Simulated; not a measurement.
SiGeC₂:
```
SiGeC2
1.0
    3.15602     0.00000     0.00000
    0.00000     3.15602     0.00000
    0.00000     0.00000     4.45312
Si C Ge
1 2 1
Direct
  0.00000   0.00000   0.00000
  0.50000   0.00000   0.23635
  0.00000   0.50000   0.76365
  0.50000   0.50000   0.50000
```

Relaxed with PBEsol.

Problem. Decompose the optical modes at the zone centre into irreducible representations, and say which are infrared and Raman allowed.

Solution. Point group -42m: Γ_opt = A1 + 2B2 + 3E. Infrared: B2, E. Raman: A1, B2, E.

Problem. Assign frequencies (DFPT, PBEsol (plane waves, PAW); without the LO–TO term).

Solution. E 281, B2 481, E 688, B2 737, E 757, A1 779 cm⁻¹.

Subscripts of B labels follow the axes of the standard setting.

Space group P-4m2. The start of the workflow was typed in or built on a structure type; neither database checked (COD, Materials Project) lists it. Its standing as an ambient phase is unchecked. The PBEsol relaxation kept the symmetry of its start; of distortions, only those at the zone centre were tested.

Potentials: the earlier of the program's two PAW sets. The files were generated under PBE; for other functionals the program regenerates the frozen cores, and for LDA and PBEsol the local potential too.
